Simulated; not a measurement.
An input:

Input:
```yaml
crystal:
  lattice:
    - [3.1383478359, 0.0, 0.0]
    - [-1.569173918, 2.7178889518, 0.0]
    - [0.0, 0.0, 13.5539771666]
  atoms:
    - { symbol: Nb, position: [0.6666666667, 0.3333333333, 0.9099356066] }
    - { symbol: Nb, position: [0.3333333333, 0.6666666667, 0.0900643934] }
    - { symbol: Nb, position: [0.3333333333, 0.6666666667, 0.4099356066] }
    - { symbol: Nb, position: [0.6666666667, 0.3333333333, 0.5900643934] }
    - { symbol: Ga, position: [0.6666666667, 0.3333333333, 0.25] }
    - { symbol: Ga, position: [0.3333333333, 0.6666666667, 0.75] }
    - { symbol: C, position: [0.0, 0.0, 0.0] }
    - { symbol: C, position: [0.0, 0.0, 0.5] }
kpoints:
  mp_grid: { grid: [15, 15, 3] }
hamiltonian:
  xc: r2scan
  pseudopotentials: { kind: paw }
scf:
  occupations: { method: gaussian, width: 0.05 }
relax:
  f_tol: 0.01
  max_steps: 60
  cell: { stress_tol: 0.015 }
output: { eigenvalues: true }
```

### Question
How many symmetry operations and irreducible k-points will the run report?

### Answer
24 operations, 54 of 675 k-points.

### Question
With a cutoff of 500 eV, how many plane waves at Γ?

### Answer
2905.

It took roughly 4 core-minutes on shared server cores.

Space group P6_3/mmc. The workflow started from a Materials Project entry (that database holds measured and hypothetical structures alike); the Crystallography Open Database copy checked does not list it. Its standing as an ambient phase is unchecked. The r²SCAN relaxation kept the symmetry of its start; whether a distortion lowers the energy is not shown. The run is not spin-polarised.

Potentials: the later of the program's two PAW sets.

The program is a plane-wave DFT code.
